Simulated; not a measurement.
An input:

Input:
```yaml
crystal:
  lattice:
    - [3.048295, 0.0, 0.0]
    - [0.0, 3.048295, 0.0]
    - [0.0, 0.0, 3.995444]
  atoms:
    - { symbol: In, position: [0.5, 0.5, 0.5] }
    - { symbol: Pd, position: [0.0, 0.0, 0.0] }
kpoints:
  mp_grid: { grid: [11, 11, 8] }
basis: { xc_grid: 2 }
hamiltonian:
  xc: pbesol
  pseudopotentials: { paw: { folder: ./paw }, kind: paw }
scf:
  occupations: { method: gaussian, width: 0.1 }
relax:
  f_tol: 0.02
  max_steps: 150
  cell: {}
output: { eigenvalues: true }
```

Task: How many symmetry operations and irreducible k-points will the run report?

Result: 16 operations, 105 of 968 k-points.

Task: With a cutoff of 420 eV, how many plane waves at Γ in the starting cell?

Result: 717.

It took very roughly 30 core-seconds on shared server cores.

Space group P4/mmm (tetragonal, CuAu type), in a generated starting cell. Symmetry was held in the PBEsol relaxation. No spin polarisation was allowed.

Potentials: the earlier of the program's two PAW sets. The files were generated under PBE; for other functionals the program regenerates the frozen cores, and for LDA and PBEsol the local potential too.

The program is a plane-wave DFT code.
